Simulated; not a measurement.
**RaGa in the CsCl-type structure**

The computed numbers are results of PBE, scalar-relativistic (no spin polarisation) in a plane-wave PAW code at 600 eV, 8×8×8 k-mesh, Gaussian smearing of 0.05 eV. The datasets are the program's generated set soft_2.

```
Ra Ga
1.0
     4.20179    0.00000    0.00000
     0.00000    4.20179    0.00000
     0.00000    0.00000    4.20179
Ra Ga
1 1
Direct
  0.00000 0.00000 0.00000
  0.50000 0.50000 0.50000
```

The cell came from substitution into a structure type; no database entry of this phase was matched, which doesn't show that none exists.

Cell and atoms are those of this level's equilibrium.

The cell has space group Pm-3m (read at 0.01 Å). In it the stress is 0.01, 0.01, 0.01, 0.00, 0.00, 0.00 GPa and the largest force component 0.000 eV/Å. Each change below starts from this cell, without further relaxation. Stress is in GPa, positive in compression, in the order xx, yy, zz, yz, xz, xy; energies are counted from the cell above and are free energies with the smearing's entropy, which match forces and stress in a metal.

**Question.** What happens when atom 2 (Ga) is moved by 0.08 Å along z?

**Answer.** The energy changes by 5.4 meV per cell, and the force on it along the shift is -0.136 eV/Å (−F/u = 1.70 eV/Å²). Stress: 0.05, 0.05, 0.03, 0.00, 0.00, 0.00.
| atom | Fx (eV/Å) | Fy | Fz |
| --- | --- | --- | --- |
| Ra1 | 0.000 | 0.000 | 0.136 |
| Ga2 | 0.000 | 0.000 | -0.136 |
In a harmonic crystal the energy would rise by −½F·u = ½ × 1.70 × 0.08² eV = 5.4 meV, which matches.

**Question.** What happens when atom 2 (Ga) is moved by 0.08 Å along y?

**Answer.** The energy changes by 5.4 meV per cell, and the force on it along the shift is -0.136 eV/Å (−F/u = 1.70 eV/Å²). Stress: 0.05, 0.03, 0.05, 0.00, 0.00, 0.00.
```
atom  Fx (eV/Å)      Fy     Fz
 Ra1      0.000   0.136  0.000
 Ga2      0.000  -0.136  0.000
```
In a harmonic crystal the energy would rise by −½F·u = ½ × 1.70 × 0.08² eV = 5.4 meV, which matches.

**Question.** What stress follows from an engineering strain of -2 % in xy, atoms carried along?

**Answer.** 0.03, 0.03, 0.03, 0.00, 0.00, 0.42 GPa; the energy changes by 1.9 meV per cell.
The change of the stress over the strain gives a clamped-atom stiffness of about 21 GPa for this component.
In a harmonic crystal the energy would rise by V(½Cε² − σ₀ε), with σ₀ the stress of the unstrained cell, = 1.9 meV, which matches.

**Question.** A single strain component, atoms carried along, gave the stress 0.25, 0.25, 0.90, 0.00, 0.00, 0.00. Which component, and about how large?

**Answer.** An engineering strain of -2 % in zz; the energy changes by 4.2 meV per cell.

**Question.** All atoms and the cell are disturbed at random:
```xyz
2
Lattice="4.2105 0.0228 -0.0274 0.0228 4.2342 0.0179 -0.0274 0.0179 4.0766" Properties=species:S:1:pos:R:3 pbc="T T T"
Ra    0.0886   -0.1211    0.0420
Ga    2.0144    2.2586    1.9916
```
Give the energy change, the stress and the forces.

**Answer.** 107.4 meV per cell; stress 0.84, 0.60, 1.84, -0.54, 0.58, -0.90 GPa.
| atom | Fx (eV/Å) | Fy | Fz |
| --- | --- | --- | --- |
| Ra1 | -0.386 | 0.488 | -0.212 |
| Ga2 | 0.386 | -0.488 | 0.212 |

**Question.** All atoms and the cell are disturbed at random:
```xyz
2
Lattice="4.1641 -0.0387 0.0032 -0.0387 4.2076 -0.0679 0.0032 -0.0679 4.1769" Properties=species:S:1:pos:R:3 pbc="T T T"
Ra    0.0214   -0.0542   -0.0277
Ga    2.0429    2.1047    2.0838
```
Give the energy change, the stress and the forces.

**Answer.** 24.2 meV per cell; stress 0.62, 0.27, 0.51, 0.80, -0.01, 0.34 GPa.
```
atom  Fx (eV/Å)      Fy      Fz
 Ra1     -0.062   0.200   0.128
 Ga2      0.062  -0.200  -0.128
```

These numbers lack spin–orbit coupling.

Run times: 7 timed runs behind this (PBE single point; inputs of 2 atoms) took 9.8 to 44 s of wall time each (median 15 s), on 2 threads (processor not recorded). The program was a development build.
